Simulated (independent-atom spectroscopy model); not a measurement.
Calculated for a thin film: kinematic factor at the mean atomic weight, Rutherford cross section in the laboratory frame with L'Ecuyer screening, area = atoms × cross section. Energy loss, isotope splitting and nuclear resonances are left out, resolution is ideal, and atoms about as light as the ion give no peak. Conditions: 1.5 MeV ⁴He ions, scattering angle 150°.

Task: Which composition gives this spectrum?

```csv
energy (keV),relative intensity
923,10.7
939,49.0
1259,100.0
1358,93.1
```

In this model the signal per atom, relative to the largest, is 0.0577 for the peak at 923, 0.0658 for the peak at 939, 0.358 for the peak at 1259, 1.00 for the peak at 1358.

A. Rb₃SmP₂S₈
B. Rb₂SmP₂S₁₆
C. Rb₂SmPS₉
D. Rb₂SmP₃S₈

Result: A. Assignments: 923 P, 939 S, 1259 Rb, 1358 Sm. Intensity over signal per atom gives P 10.7/0.0577 ≈ 190, S 49.0/0.0658 ≈ 740, Rb 100.0/0.358 ≈ 280, Sm 93.1/1.00 ≈ 93, in the ratio 2 : 8 : 3 : 1.
